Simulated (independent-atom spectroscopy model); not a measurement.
**X-ray reflectivity of InSb / Si**

Model calculation of the specular X-ray reflectivity by Parratt recursion with Névot-Croce roughness and Henke factors; no beam divergence or background; θ is the grazing angle of incidence, not 2θ. Photon energy 10000 eV; layers from the top.

```
layer  density (g/cm³)  thickness (nm)  roughness of its top (nm)
 InSb             5.57            6.28                       0.82
   Si             2.33       substrate                       0.87
```

(θ (°), log₁₀ R): (0.100, -0.03), (0.150, -0.05), (0.200, -0.33), (0.250, -0.62), (0.300, -0.90), (0.350, -1.21), (0.400, -1.54), (0.450, -1.92), (0.500, -2.36), (0.550, -2.88), (0.600, -3.43), (0.650, -3.63), (0.700, -3.52), (0.750, -3.45), (0.800, -3.48), (0.850, -3.58), (0.900, -3.75), (0.950, -3.98), (1.000, -4.27), (1.050, -4.64), (1.100, -5.07), (1.150, -5.46), (1.200, -5.56), (1.250, -5.50), (1.300, -5.48), (1.350, -5.53), (1.400, -5.65), (1.450, -5.83), (1.500, -6.06), (1.550, -6.36), (1.600, -6.71), (1.650, -7.10), (1.700, -7.46), (1.750, -7.64), (1.800, -7.69), (1.850, -7.73), (1.900, -7.82), (1.950, -7.97), (2.000, -8.18), (2.050, -8.43)

The reflectivity stays below one half from 0.2° on. Away from its ends the grid shows 2 minima deeper than 0.02 in log₁₀ R, and log₁₀ R is -8.4 at 2.05°.
